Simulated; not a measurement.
SiO2 in space group P3_121 (No. 152; Si on 3a, O on 6c), plane-wave PAW PBEsol. The conduction-band minimum lies at Γ, with 1 equivalent valley. Second derivatives d²E/dk² of the lowest band at one valley (eV·Å²), along Cartesian directions:

```tsv
direction	d²E/dk²
[100]	15.22
[010]	15.22
[001]	15.63
[110]	15.22
[101]	15.42
[011]	15.42
```

Find the principal effective masses, the density-of-states mass and the conductivity mass.

Off-diagonal terms follow from H_xy = H[110] − (H_xx + H_yy)/2, and m*/mₑ = 7.620 eV·Å² over each eigenvalue: 0.49, 0.50, 0.50. One valley's DOS mass (m₁m₂m₃)^(1/3) = 0.50, conductivity mass 3/(Σ 1/mᵢ) = 0.50 mₑ.

What effective density of states Nc follows at 300 K for parabolic valleys?

Nc = 2.509e19 × 1 × (0.50)^(3/2) ≈ 8.9e18 cm⁻³.

Symmetry was held in the PBEsol relaxation.

Potentials: the earlier of the program's two PAW sets. The files were generated under PBE; for other functionals the program regenerates the frozen cores, and for LDA and PBEsol the local potential too.

Edges and masses are those of Kohn–Sham bands, whose gap is no quasiparticle gap.
